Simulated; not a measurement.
Os (hcp (Mg type)), relaxed and computed with several functionals (plane waves, PAW).

| functional | a (Å) | c (Å) | V (Å³/atom) | B₀ by P(V) fit (GPa) |
|---|---|---|---|---|
| PBE | 2.754 | 4.347 | 14.28 | 397 |
| PBEsol | 2.729 | 4.310 | 13.89 | 431 |
| LDA | 2.716 | 4.290 | 13.70 | 448 |

All cells were relaxed under the symmetry of their starts (and spin orders); stability against distortions was not tested throughout. Rows with no word on spin ran without spin polarisation. Scalar-relativistic: spin–orbit coupling is off unless named, which matters more the heavier the elements.

Potentials: the earlier of the program's two PAW sets. The files were generated under PBE; for other functionals the program regenerates the frozen cores, and for LDA and PBEsol the local potential too.

The program is a plane-wave DFT code.
